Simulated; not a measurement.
According to r²SCAN (plane waves, PAW), Co2SiB2 in the orthorhombic phase (Cmmm; Si on 2a, Co on 4j, B on 4i) relaxes to a = 2.973 Å, b = 10.361 Å, c = 2.723 Å. Its formation energy from the elements is -67 meV/atom, with no fitted shifts.

Electronic character: metallic (no gap). The magnetic state found is non-magnetic (starting moments vanished).

Bader charges are Si +0.73, Co +0.12, B -0.49 e.

The start of the workflow was typed in or built on a structure type; neither database checked (COD, Materials Project) lists it. Its standing as an ambient phase is unchecked. The cell was relaxed with r²SCAN under the symmetry of its start; its stability against distortions is not shown here. The workflow began spin-polarised and lost its moments. The references are the lowest solids computed at this level, not always the standard phases.

Potentials: the later of the program's two PAW sets.
